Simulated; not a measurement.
Tc, first-principles data

Tc:
Space group P6₃/mmc (No. 194); a = b = 2.7242 Å, c = 4.3577 Å, α = β = 90.00°, γ = 120.00°

```json
[
 {"atom": "Tc", "site": "2d", "symmetry": "-6m2", "x": "0.6667", "y": "0.3333", "z": "0.2500"}
]
```

Space group P6_3/mmc (No. 194), hcp (Mg type); conventional cell a = b = 2.7242 Å, c = 4.3577 Å, α = β = 90.00°, γ = 120.00°.

Method: DFT-PBEsol with PAW potentials. Structure relaxed to zero pressure with the same functional. Other levels are named where they apply.

Cell and energy:

```
Item                  Result
---------------  -----------
Volume per atom     14.00 Å³
Density          11.61 g/cm³
```

Electronic structure:

```
Quantity                                                                     Value
------------------------------------  --------------------------------------------
Electronic character                                             metallic (no gap)
Density of states at the Fermi level  0.90 states/eV per atom (mean over ±0.08 eV)
```

The PBEsol relaxation kept the symmetry of its start. The run is not spin-polarised. Axis ratios of metals converge slowly with the k-mesh, so a and c are less sure than the volume. Scalar-relativistic: spin–orbit coupling is off unless named, which matters more the heavier the elements.

Potentials: the earlier of the program's two PAW sets. The files were generated under PBE; for other functionals the program regenerates the frozen cores, and for LDA and PBEsol the local potential too.
